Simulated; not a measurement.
Crystals of one structure type (fcc (Cu type)), relaxed and computed with plane-wave PAW PBEsol.

```csv
crystal,a (Å)
Al,4.014
Cu,3.563
Sr,5.919
Pd,3.875
Ir,3.830
Pt,(withheld)
Au,4.082
Pb,4.935
```

**Question.** Some entries are withheld; supply them.

**Answer.** 
- Pt, a (Å): 3.918

All cells were relaxed under the symmetry of their starts (and spin orders); stability against distortions was not tested throughout. Rows with no word on spin ran without spin polarisation. Scalar-relativistic: spin–orbit coupling is off unless named, which matters more the heavier the elements.

Potentials: the earlier of the program's two PAW sets. The files were generated under PBE; for other functionals the program regenerates the frozen cores, and for LDA and PBEsol the local potential too.
